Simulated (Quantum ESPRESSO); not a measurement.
## Electric field gradients in AlGaN$_{2}$ (changed cell)

```
CELL_PARAMETERS angstrom
      3.14528     0.00000     0.00000
     -1.57264     2.72389     0.00000
      0.00000     0.00000     5.09689
ATOMIC_POSITIONS crystal
  Al 0.00000 0.00000 0.99926
  Ga 0.66667 0.33333 0.49717
  N  0.66667 0.33333 0.11965
  N  0.00000 0.00000 0.62816
```
The cell was made here from a computed Materials Project entry: N3 and its equivalents moved by 0.04 Å along (0.00, 0.00, 1.00), space group kept. The parent is AlGaN2 in P3m1; whether this form has been observed was not checked. Stability against distortions was not tested.

Computed: field gradients by the PAW reconstruction of the field gradient on a scalar-relativistic PBE ground state (a modified build of Quantum ESPRESSO, JTH datasets), 25 Ha, k-mesh 8×8×5 through Γ.

```
site         site symmetry  Vzz (10²¹ V/m²)   η_Q        ∣C_Q∣ (MHz)
-----------  -------------  ---------------  ----  -----------------
Al (atom 1)             3m        under 0.2     –  under 0.69 (²⁷Al)
Ga (atom 2)             3m            -0.48  0.00        1.98 (⁶⁹Ga)
N1 (atom 3)             3m             1.70  0.00         0.84 (¹⁴N)
N2 (atom 4)             3m            -1.47  0.00         0.73 (¹⁴N)
```

Quadrupole moments taken as inputs (sizes, barn, from the tables of PySCF and pymatgen): ²⁷Al 0.1466, ⁶⁹Ga 0.171, ¹⁴N 0.0204.

Principal values are ordered |Vxx| ≤ |Vyy| ≤ |Vzz|, η = (Vxx − Vyy)/Vzz, and C_Q = eQVzz/h is given by its size. Cores are frozen. Against all-electron runs on small test molecules, this scheme's |Vzz| missed by −8 % on Ga, under 1 % on N.
